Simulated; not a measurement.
Input file for the program:

Input:
```yaml
crystal:
  lattice:
    - [0.0, 2.166241964, 2.166241964]
    - [2.166241964, 0.0, 2.166241964]
    - [2.166241964, 2.166241964, 0.0]
  atoms:
    - { symbol: Ti, position: [0.0, 0.0, 0.0] }
    - { symbol: C, position: [0.5, 0.5, 0.5] }
kpoints:
  mp_grid: { grid: [16, 16, 16] }
basis: { xc_grid: 2 }
hamiltonian:
  xc: pbe
  pseudopotentials: { paw: { folder: ./paw }, kind: paw }
scf:
  occupations: { method: gaussian, width: 0.05 }
relax:
  f_tol: 0.01
  max_steps: 60
  cell: { stress_tol: 0.03 }
output: { eigenvalues: true }
```

Output (shortened):

```
Pseudopotential: Ti, paw, valence charge 12
Pseudopotential: C, paw, valence charge 4
Functional definition: PBE
Crystal: 2 atoms, lattice volume = 20.331 Å³
Basis set: ecut = 420 eV, 411 PW (Γ), exchange–correlation on 48×48×48 points (8 copies of the dense FFT grid, shifted against one another)
Bands: 12, of which v1, the nominal top of the filled ones, is band 8 counted from 1 (7 counted from 0)
Symmetry: 48 space group operations
Space group: Fm-3m (ITA 225), of the structure as read, at distance tolerance 2.7e-5 Å
k-points: 145 of 4096
SCF iter   1: F=—  HF=-2753.332575 eV  |F-HF|=—  |Δ(HF+E_count)|=         —  Δρ=1.43e-1  dr2=5.46e0  ethr=3.10e-3  ⟨swp⟩=4.2  Hψ=8446  notcnv=0
preconditioner: auto → none
SCF iter   2: F=—  HF=-2752.795730 eV  |F-HF|=—  |Δ(HF+E_count)|=   5.37e-1  Δρ=9.97e-2  dr2=2.72e0  ethr=3.10e-3  ⟨swp⟩=2.0  Hψ=3478  notcnv=0  defer=3
SCF iter   3: F=—  HF=-2752.277429 eV  |F-HF|=—  |Δ(HF+E_count)|=   5.18e-1  Δρ=9.97e-3  dr2=1.25e-2  ethr=3.10e-3  ⟨swp⟩=2.9  Hψ=3707  notcnv=1  defer=3
SCF iter   4: F=—  HF=-2752.273141 eV  |F-HF|=—  |Δ(HF+E_count)|=   4.29e-3  Δρ=1.53e-3  dr2=1.26e-4  ethr=7.78e-5  ⟨swp⟩=2.4  Hψ=4053  notcnv=0  defer=3
SCF iter   5: F=—  HF=-2752.273614 eV  |F-HF|=—  |Δ(HF+E_count)|=   4.74e-4  Δρ=3.94e-4  dr2=2.06e-5  ethr=7.86e-7  ⟨swp⟩=2.0  Hψ=2333  notcnv=0  defer=3
SCF iter   6: F=—  HF=-2752.273621 eV  |F-HF|=—  |Δ(HF+E_count)|=   6.76e-6  Δρ=3.09e-5  dr2=1.54e-7  ethr=1.29e-7  ⟨swp⟩=2.2  Hψ=2748  notcnv=0  defer=2
SCF iter   7: F=-2752.273621 eV  HF=-2752.273621 eV  |F-HF|=7.15e-10  |Δ(HF+E_count)|=   1.71e-8  Δρ=2.59e-6  dr2=1.01e-9  ethr=6.25e-10  ⟨swp⟩=5.0  Hψ=7150  notcnv=0
SCF 1 converged in 7 iterations: F = -2752.273621 eV  dr2 = 1.01e-9
relax step   1: F+E_penalty+E_count = -2752.27362110 eV  Δ(F+E_penalty+E_count) = +0.000e0 eV  max|allowed force component| = 0.0 eV/Å  Δτ_max = 0.0000 Å  P = +0.013 GPa  Ω = 20.331 Å³  (7 SCF iters, dr2 threshold 1.00e-7 eV, accepted)
Crystal: 2 atoms, lattice volume = 20.331 Å³
iter 1 solved again at ethr=5.54e-10 eV; its pass at ethr=3.10e-3 eV (dr2=8.86e-8 eV) is discarded
SCF iter   1: F=—  HF=-2752.273620 eV  |F-HF|=—  |Δ(HF+E_count)|=         —  Δρ=2.66e-6  dr2=1.09e-9  ethr=5.54e-10  ⟨swp⟩=3.0  Hψ=13641  notcnv=0
preconditioner: auto → none
SCF iter   2: F=—  HF=-2752.273621 eV  |F-HF|=—  |Δ(HF+E_count)|=   1.16e-6  Δρ=9.15e-7  dr2=9.23e-11  ethr=6.79e-12  ⟨swp⟩=2.3  Hψ=2288  notcnv=0
iter 3 did not close the SCF: its close was put off for the readings that it lacked (scf_convergence_deferred on its scf_iter line)
SCF iter   3: F=-2752.273621 eV  HF=-2752.273621 eV  |F-HF|=1.82e-12  |Δ(HF+E_count)|=  3.18e-12  Δρ=1.22e-7  dr2=1.06e-12  ethr=1.00e-12  ⟨swp⟩=2.0  Hψ=1995  notcnv=0
iter 4 did not close the SCF: its close was put off for the readings that it lacked (scf_convergence_deferred on its scf_iter line)
SCF iter   4: F=-2752.273621 eV  HF=-2752.273621 eV  |F-HF|=9.09e-13  |Δ(HF+E_count)|=  2.27e-12  Δρ=1.67e-8  dr2=3.49e-14  ethr=1.00e-12  ⟨swp⟩=1.0  Hψ=1740  notcnv=0
iter 5 did not close the SCF: its close was put off for the readings that it lacked (scf_convergence_deferred on its scf_iter line)
SCF iter   5: F=-2752.273621 eV  HF=-2752.273621 eV  |F-HF|=9.09e-13  |Δ(HF+E_count)|=  1.82e-12  Δρ=5.13e-9  dr2=5.40e-15  ethr=1.00e-12  ⟨swp⟩=1.0  Hψ=1740  notcnv=0
iter 6 did not close the SCF: its close was put off for the readings that it lacked (scf_convergence_deferred on its scf_iter line)
SCF iter   6: F=-2752.273621 eV  HF=-2752.273621 eV  |F-HF|=9.09e-13  |Δ(HF+E_count)|=  1.36e-12  Δρ=1.57e-9  dr2=5.48e-16  ethr=1.00e-12  ⟨swp⟩=1.0  Hψ=1740  notcnv=0
SCF iter   7: F=-2752.273621 eV  HF=-2752.273621 eV  |F-HF|=9.09e-13  |Δ(HF+E_count)|=  4.55e-13  Δρ=2.72e-10  dr2=1.57e-17  ethr=1.00e-12  ⟨swp⟩=1.9  Hψ=4309  notcnv=0
SCF 2 converged in 7 iterations: F = -2752.273621 eV  dr2 = 1.57e-17
relax step   2: F+E_penalty+E_count = -2752.27362110 eV  Δ(F+E_penalty+E_count) = -5.775e-10 eV  max|allowed force component| = 0.0 eV/Å  Δτ_max = 0.0000 Å  P = +0.012 GPa  Ω = 20.331 Å³  stress off target by 1.25e-2 GPa  SCF on the basis re-selected at this …
basis re-selected at this cell: Δ(F+E_penalty+E_count) = -5.775e-10 eV, ΔP =  0.000 GPa vs the last step
the relaxation is at rest under the 48 symmetry operations that the run kept from its start: a minimum is not shown …
SCF converged after 7 iterations
Stability not checked: this state was not tested for a lower state beside it, because too few of the mixer's solves of this state at the end of the SCF gave a …
Free energy (F): -2752.273621 eV
Harris-Foulkes:  -2752.273621 eV  (|F-HF|=9.09e-13)
Internal energy: -2752.272865 eV  (E = F + TS)
E sigma→0 (E₀):  -2752.273243 eV
Entropy (-TS):   -0.000756 eV (-0.378 meV/atom)
Fermi energy:    14.606739 eV
--- Per-component energies (eV) ---
  E_band       = -112.202190
  E_kinetic    = 366.310856
  E_local      = -829.667573  (includes V_loc(G=0)·N_el)
  E_nonlocal   = 82.866262
  E_hartree    = 326.565948
  E_xc         = -164.622583
  E_vxc        = -205.450579  (∫ρ·V_xc dr)
  E_paw        = -1140.798242  (= ΣΔE_a)
  E_vpaw       = -179.392995  (= ΣTr[D̂ρ^β])
  E_aug_tail   = -0.000057  (compensation charges beyond the density's cutoff)
  E_ewald      = -1392.927476
  E_smearing   = -0.000756  (= −TS)
  E_closure    =  0.000000  (closes the sum)
  Σ components = -2752.273621   (vs F -2752.273621, Δ=0.00e0)
  [band-id]    e_kinetic+e_local+e_nonlocal+2·e_hartree+e_vxc+e_vpaw+e_augmentation_tail = -112.202190   (vs E_band -112.202190, Δ=4.11e-8)
--- Forces (eV/Å), atoms counted from 1 ---
  atom   1  Ti     0.00000000     0.00000000     0.00000000
  atom   2  C      0.00000000     0.00000000     0.00000000
  max |Σ_I F_I| component: 0.0 eV/Å
--- Stress (GPa, compression-positive) ---
        0.012481       0.000000       0.000000
        0.000000       0.012481       0.000000
        0.000000       0.000000       0.012481
  P = ⅓ Tr σ = 0.0125 GPa (0.125 kbar)
--- Band table (eV; the first three rows and the last of 145) ---
  k-point 0: bands = ["-41.9312", "-17.9707", "-17.9707", "-17.9707", "2.2220", "15.3127", "15.3127", "15.3127", "16.2942", "16.2942", "16.2942", "16.3374"]
  k-point 1: bands = ["-41.9284", "-17.9903", "-17.9725", "-17.9725", "2.3104", "14.8669", "15.1034", "15.1034", "15.6472", "15.6472", "16.5352", "17.3223"]
  k-point 2: bands = ["-41.9206", "-18.0460", "-17.9777", "-17.9777", "2.5701", "13.9883", "14.3332", "14.3332", "15.7292", "15.7292", "16.8658", "18.3846"]
  k-point 144: bands = ["-41.8336", "-18.2737", "-18.2737", "-18.1465", "5.0918", "11.4713", "11.4713", "11.9099", "17.4094", "17.4094", "18.1431", "19.7281"]
--- Relaxed structure (1 steps of the walk, 1 accepted, 1 SCFs on fresh bases) ---
  F+E_penalty+E_count = -2752.27362110 eV   max|allowed force component| = 0.0 eV/Å   (the final SCF, on the basis selected at the relaxed cell)
  cell:  # Å, volume = 20.3306 Å³
    - [0.0, 2.166241964, 2.166241964]
    - [2.166241964, 0.0, 2.166241964]
    - [2.166241964, 2.166241964, 0.0]
  atoms:
    - { symbol: Ti, position: [0.0, 0.0, 0.0] }
    - { symbol: C, position: [0.5, 0.5, 0.5] }
```

Cost: around 5 core-seconds (rough) on shared cores.

Symmetry was held in the PBE relaxation. No spin polarisation was allowed.

Potentials: the earlier of the program's two PAW sets.

The program is a plane-wave DFT code.
